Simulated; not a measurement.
The relaxed structure here is a generated cell of Mg: the first start was made by placing the elements on the sites of a structure type, and the end was not matched to a known phase here, so it may be hypothetical. Known forms of Mg include space group No. 194.

The end point of a relaxation of Mg. All values below come from r2SCAN (plane waves to 500 eV, PAW, scalar-relativistic).

```xyz
1
Lattice="-1.7801 1.7801 1.7801 1.7801 -1.7801 1.7801 1.7801 1.7801 -1.7801" Properties=species:S:1:pos:R:3 pbc="T T T"
Mg     0.0000     0.0000     0.0000
```

Question: Find the space group and the Wyckoff positions (tolerance 0.01 Å).

Answer: Space group Im-3m (No. 229); a = 3.560 Å, b = 3.560 Å, c = 3.560 Å, α = 90.00°, β = 90.00°, γ = 90.00°

| atom | site | symmetry | x | y | z |
|---|---|---|---|---|---|
| Mg | 2a | m-3m | 0.0000 | 0.0000 | 0.0000 |

This is the bcc (W type).

Question: Give the shortest distances between elements (the closest pairs, up to four, under 3.6 Å).

Answer: Mg–Mg 3.08 Å.

| Item | Value |
|---|---|
| Volume per atom | 22.56 Å³ |
| Band gap | no gap (metallic) |
| Density of states at the Fermi level | about 0.42 states/eV/atom (0.05 eV Fermi–Dirac broadening, 18×18×18 k-mesh) |

No spin polarisation in the result.

The run could not lower the symmetry of its start; a shaken copy of this end point relaxes with r2SCAN to P6₃/mmc (No. 194), 0.03 eV/atom lower.
